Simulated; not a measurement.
A run. Input:

Input:
```yaml
crystal:
  lattice:
    - [2.8384173787, 0.0, 0.0]
    - [0.0, 2.8384173787, 0.0]
    - [0.0, 0.0, 2.8384173787]
  atoms:
    - { symbol: Fe, position: [0.0, 0.0, 0.0], spin: 3.12 }
    - { symbol: Co, position: [0.5, 0.5, 0.5], spin: 1.94 }
kpoints:
  mp_grid: { grid: [14, 14, 14] }
hamiltonian:
  xc: r2scan
  pseudopotentials: { kind: paw }
magnetization: { spin_polarized: true }
scf:
  occupations: { method: gaussian, width: 0.1 }
checkpoint: { read: metal.run }
output: { bader: true, populations: true }
```

Output (shortened):

```
Pseudopotential: Fe, paw, valence charge 16
Pseudopotential: Co, paw, valence charge 17
Functional definition: r2SCAN
Crystal: 2 atoms, lattice volume = 22.868 Å³
Basis set: ecut = 500 eV, 587 PW (Γ), exchange–correlation on 96×96×96 points (64 copies of the dense FFT grid, shifted against one another)
Bands: 28, of which v1, the nominal top of the filled ones, is band 17 counted from 1 (16 counted from 0)
Symmetry: 48 space group operations
Space group: Pm-3m (ITA 221), of the structure as read, at distance tolerance 2.8e-5 Å
k-points: 120 of 2744
Stability of the state it starts from, as read at its close in the collinear treatment (another_mixer)
Starting moments: Σ|m| = 5.06 μB on 2 of 2 sites; this step starts from the density that it was given
iter 1 solved again at ethr=2.37e-9 eV; its pass at ethr=3.10e-3 eV (dr2=7.81e-7 eV) is discarded
SCF iter   1: F=—  HF=-9617.888151 eV  |F-HF|=—  |Δ(HF+E_count)|=         —  Δρ=2.75e-7 (↑2.75e-7 ↓1.84e-7)  dr2=2.69e-11  dr2_τ=2.24e-13  dr2_m=2.77e-12  M=4.822 μB ∫|m|=5.350 μB  β_m=1.20  ethr=2.37e-9  ⟨swp⟩=4.2  Hψ=51983  notcnv=0
preconditioner: auto → none
SCF iter   2: F=-9617.888151 eV  HF=-9617.888151 eV  |F-HF|=9.64e-11  |Δ(HF+E_count)|=   9.40e-8  Δρ=5.78e-7 (↑3.61e-7 ↓5.78e-7)  dr2=1.04e-10  dr2_τ=4.53e-13  dr2_m=1.20e-11  M=4.822 μB ∫|m|=5.350 μB  ethr=1.00e-12  ⟨swp⟩=6.1  Hψ=24145  notcnv=0
SCF 1 converged in 2 iterations: F = -9617.888151 eV  dr2 = 1.04e-10
Stability not checked (another_mixer)
SCF converged after 2 iterations
Magnetization: 4.8221 μB (18.9110 up, 14.0890 down)
Absolute magnetization: 5.3515 μB (∫|ρ↑−ρ↓|, with the PAW one-centre terms)
Spin contamination: 0.1720 ħ² per cell (⟨S²⟩ above its minimum at these occupations)
Per-site moments (μB) at R_I (Å): [(3.095958339617943, 1.013983392055192), (1.9619630928686236, 1.013983392055192)]
Free energy (F): -9617.888151 eV
Harris-Foulkes:  -9617.888151 eV  (|F-HF|=9.64e-11)
Internal energy: -9617.884872 eV  (E = F + TS)
E sigma→0 (E₀):  -9617.886511 eV
Entropy (-TS):   -0.003279 eV (-1.640 meV/atom)
Fermi energy:    18.628300 eV
--- Per-component energies (eV) ---
  E_band       = -525.186684
  E_kinetic    = 800.220779
  E_local      = -4983.877719  (includes V_loc(G=0)·N_el)
  E_nonlocal   = 679.898039
  E_hartree    = 2088.974215
  E_xc         = -270.374722
  E_vxc        = -397.219448  (∫ρ·V_xc dr)
  E_paw        = -2903.202504  (= ΣΔE_a)
  E_vpaw       = -828.890114  (= ΣTr[D̂ρ^β])
  E_aug_tail   = 0.000308  (compensation charges beyond the density's cutoff)
  E_vtau       = 26.732296  (kinetic-family band-sum trace: ∫τ·v_τ [+ j·A + Jᵃ·Aᵃ] dr)
  E_ewald      = -5028.938587
  E_core_change = -0.584681  (= ΣΔE_core)
  E_smearing   = -0.003279  (= −TS)
  E_closure    = 0.000000  (closes the sum)
  Σ components = -9617.888151   (vs F -9617.888151, Δ=0.00e0)
  [band-id]    e_kinetic+e_local+e_nonlocal+2·e_hartree+e_vxc+e_vpaw+e_augmentation_tail+e_vtau = -525.187427   (vs E_band -525.186684, Δ=-7.44e-4)
--- Band table (eV; the first three rows and the last of 240) ---
  k-point 0 ↑: bands = ["-82.0493", "-74.7937", "-43.8354", "-43.8354", "-43.8354", "-39.4318", "-39.4318", "-39.4318", "8.9640", "12.2670", "12.2670", "14.6146", "14.6146", "14.6146", "15.6282", "15.6282", "16.9098", "16.9098", "16.9098", "27.7518", …
  k-point 1 ↑: bands = ["-82.0491", "-74.7934", "-43.8372", "-43.8351", "-43.8351", "-39.4350", "-39.4317", "-39.4317", "9.0721", "12.3083", "12.3125", "14.6134", "14.6134", "14.6407", "15.5873", "15.6444", "16.8338", "16.8338", "16.8817", "26.9135", …
  k-point 2 ↑: bands = ["-82.0487", "-74.7928", "-43.8422", "-43.8343", "-43.8343", "-39.4439", "-39.4316", "-39.4316", "9.3915", "12.4298", "12.4408", "14.6128", "14.6128", "14.7176", "15.4664", "15.6924", "16.6261", "16.6261", "16.7995", "25.1651", …
  k-point 119 ↓: bands = ["-78.7881", "-70.0448", "-40.6817", "-40.6817", "-40.6817", "-34.8029", "-34.8029", "-34.8029", "15.5070", "15.5070", "15.5070", "16.0845", "16.0845", "16.0845", "20.0922", "20.0922", "20.7307", "20.7307", "26.9871", "26.9871", …
--- Löwdin populations: 2 sites ---
  site symbol       q [e]    m [muB]
     0     Fe     15.6778     3.1206
     1     Co     16.7739     1.9449
  spilling = 0.016615 (of n_electrons = 33.000000)
--- Bader charges: 2 sites ---
  site symbol  charge [e]  shift [e]    m [muB]
     0     Fe      0.2656     0.0013     3.0277
     1     Co     -0.2656     0.0013     1.7943
  shift: an alarm, by how much a part of what the PAW files miss would move the charge. Where it is large, compare
  with a run on PAW files of another source; a small one proves nothing
  estimated error of the sums over rays = 5.2e-4 e
```

Cost: roughly 40 core-seconds on shared cores.

Symmetry was held in the r²SCAN relaxation. The final state is ferromagnetic, chosen from 5 collinear starts compared on coarse meshes (ties went to the first, and starts can fall back to one state), not a proven ground state. Textbook magnetic order: ferromagnetic. Other orbital occupations within this spin state were not tried. For itinerant 3d metals, meta-GGAs of the SCAN family and hybrids are commonly reported to give too large moments.

Potentials: the later of the program's two PAW sets.

The program is a plane-wave DFT code.
